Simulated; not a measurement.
Computed with DFT PBE, scalar-relativistic, plane waves, PAW. No spin polarisation.

A search for La₂TaO₅ relaxed 16 candidates briefly (structure types from databases with the species swapped, cells proposed by chemical analogy and random cells on Wyckoff sites, of up to 16 atoms) and refined the best few.

The zero of energy is the elements' standard structures at the same level (O₂ as a molecule); no fitted shifts are applied.

Question: Which structure came out lowest?

Answer: Space group I4/m (No. 87), tetragonal, a = 9.047 Å, c = 6.193 Å. La has 8 O at 2.43–2.64 Å, 2 Ta at 3.55 Å, 1 La at 3.74 Å, 6 La at 4.07–4.21 Å and 2 Ta at 4.09 Å; Ta is surrounded by 4 O at 1.94 Å, 1 Ta at 2.80 Å, 1 Ta at 3.39 Å, 4 La at 3.55 Å, 8 O at 3.63–3.66 Å and 4 La at 4.09 Å; O on a site of symmetry 1 has 1 Ta at 1.94 Å, 3 La at 2.56–2.64 Å and 5 O at 2.72–3.04 Å; O on a site of symmetry -4 is surrounded by 4 La at 2.43 Å and 6 O at 2.93–3.10 Å. It came from a cell proposed by chemical analogy (I4/m). The next of the refined candidates lies 129 meV/atom higher. Its energy over the elements is −3.168 eV/atom, and it has a gap of 1.92 eV on the mesh. Its phonons weren't computed.

```
La Ta O
1.0
    -4.52345    4.52345    3.09638
     4.52345   -4.52345    3.09638
     4.52345    4.52345   -3.09638
La Ta O
4 2 10
Direct
  0.61214 0.17396 0.78610
  0.38786 0.82604 0.21390
  0.82604 0.61214 0.43818
  0.17396 0.38786 0.56182
  0.77397 0.77397 0.00000
  0.22603 0.22603 0.00000
  0.63458 0.53743 0.71558
  0.82185 0.91900 0.28442
  0.91900 0.63458 0.09715
  0.53743 0.82185 0.90285
  0.17815 0.08100 0.71558
  0.36542 0.46257 0.28442
  0.46257 0.17815 0.09715
  0.08100 0.36542 0.90285
  0.75000 0.25000 0.50000
  0.25000 0.75000 0.50000
```

It is the lowest that this search found, not a proven ground state; larger cells weren't tried, and a mixture of other phases may lie lower. Spin–orbit coupling, which can matter for Ta, is left out. Kohn–Sham gaps at this level usually fall short of measured ones. The runs of the search kept here took about 250 CPU minutes on Intel(R) Xeon(R) Processor @ 2.50GHz (Skylake/Cascade Lake), a shared host. Some structure types and database cells were kept out of the candidates from the start, so a known form may be missing.
